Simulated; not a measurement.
## Sc2H2NO2 as a free-standing sheet: computed properties

Sc$_{2}$H$_{2}$NO$_{2}$:
```xyz
7
Lattice="3.1931 0.0000 0.0000 -1.5966 2.7653 0.0000 0.0000 0.0000 40.0000" Properties=species:S:1:pos:R:3 pbc="T T F"
H      0.0000     1.8435    16.5898
O      0.0000     1.8435    17.5516
Sc     1.5966     0.9218    18.7721
N      0.0000     0.0000    20.0000
Sc     0.0000     1.8435    21.2279
O      1.5966     0.9218    22.4484
H      1.5966     0.9218    23.4102
```
The layer is periodic in x and y and isolated along z.

Method: plane-wave PAW r²SCAN+D4. Lattice and atoms are relaxed at this level; other levels are named.

Structure:

```
Quantity                                    Result
-------------------------------------  -----------
In-plane lattice                       a = 3.193 Å
Distance between the outermost nuclei       6.82 Å
```

Electronic structure:

```
Item                     Value
--------------------  --------
Electronic character  metallic
Work function          2.18 eV
```

Charges:

```
Property                                      Result
-------------  -------------------------------------
Bader charges  H +0.52, O -1.37, Sc +1.84, N -1.99 e
```

Space group P-3m1 (M2XT2 MXene (fcc sites)-type). The layer was typed in or built on a layer type; whether it exists free-standing was not checked. The cell was relaxed with r²SCAN+D4 under the symmetry of its start; whether a distortion lowers the energy is not shown. The workflow began spin-polarised and lost its moments.

Potentials: the later of the program's two PAW sets.
